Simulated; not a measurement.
Ge3N4 in space group P6_3/m (No. 176; Ge on 6h, N on 2c, N on 6h) at seven volumes, the unnamed program at the r²SCAN level (PAW), shape and atoms relaxed at each. One row is withheld.

```tsv
V (Å³/atom)	P (GPa)	gap on the k-mesh (eV)
11.218	?	?
11.588	13.90	3.35
11.957	6.44	3.01
12.327	0.01	2.67
12.697	-5.52	2.33
13.067	-10.25	1.99
13.437	-14.29	1.66
```

Fit the shown pressures and predict the withheld one.

P = (3/2)B₀(x^(7/2) − x^(5/2))[1 + (3/4)(B′ − 4)(x − 1)] with x = (V₀/V)^(2/3). Least squares on the six rows gives V₀ = 12.327 Å³/atom, B₀ = 198 GPa, B′ = 4.11. At V = 11.218, x = 1.0649 and P = 22.66 GPa. The run itself gave 22.52 GPa.

Do the same for the gap.

A parabola in y = ln(V/V₀) gives E_g = 2.67 + (-11.3)y + (-5)y² eV; at y = -0.0943 that is 3.69 eV. The run gave 3.67 eV.

Symmetry was held in the r²SCAN relaxation; phonons on a q-mesh show no instability. Scalar-relativistic: spin–orbit coupling is off unless named, which matters more the heavier the elements.

Potentials: the later of the program's two PAW sets.
